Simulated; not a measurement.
SmRh:
```cif
data_RhSm
_chemical_formula_sum 'Sm1 Rh1'
_space_group_name_H-M_alt 'P 1'
_space_group_IT_number 1
_cell_length_a 3.41734
_cell_length_b 3.41734
_cell_length_c 3.41734
_cell_angle_alpha 90.000
_cell_angle_beta 90.000
_cell_angle_gamma 90.000
loop_
_space_group_symop_operation_xyz
  'x, y, z'
loop_
_atom_site_label
_atom_site_type_symbol
_atom_site_fract_x
_atom_site_fract_y
_atom_site_fract_z
_atom_site_occupancy
Sm1 Sm 0.50000 0.50000 0.50000 1
Rh1 Rh 0.00000 0.00000 0.00000 1
```
Starting moments (μB, in the order of the atoms Sm Rh): 5.7 -0.3.

Relaxed with PBEsol.

Tabulate the valence density and the electron localisation function along the shortest Rh–Rh contact (3.42 Å), plane-wave PAW PBEsol.



| distance from Rh (Å) | density (e/Å³) | ELF |
|---|---|---|
| 0.34 | 10.42 | 0.76 |
| 0.51 | 6.52 | 0.69 |
| 0.68 | 3.37 | 0.56 |
| 0.85 | 1.36 | 0.37 |
| 1.03 | 0.58 | 0.23 |
| 1.20 | 0.33 | 0.21 |
| 1.37 | 0.22 | 0.27 |
| 1.54 | 0.18 | 0.33 |
| 1.71 | 0.17 | 0.35 |
| 1.88 | 0.18 | 0.33 |
| 2.05 | 0.22 | 0.27 |
| 2.22 | 0.33 | 0.21 |
| 2.39 | 0.58 | 0.23 |
| 2.56 | 1.36 | 0.37 |
| 2.73 | 3.37 | 0.56 |
| 2.90 | 6.52 | 0.69 |
| 3.08 | 10.42 | 0.76 |

The density is the valence pseudo-density with augmentation charge, so density and ELF within about 1 Å of a nucleus are not all-electron values.

Space group Pm-3m (CsCl type). The workflow started from an entry of the Crystallography Open Database (COD). Its standing as an ambient phase is unchecked. The PBEsol relaxation kept the symmetry of its start; its stability against distortions is not shown here. The final state is ferromagnetic, chosen from 4 collinear starts compared on coarse meshes (ties went to the first, and starts can fall back to one state), not a proven ground state. The 4f shell is in the valence, and the state reached may lie above the lowest one. No Hubbard U is applied. Spin–orbit coupling is left out wherever it is not named.

Potentials: the later of the program's two PAW sets.
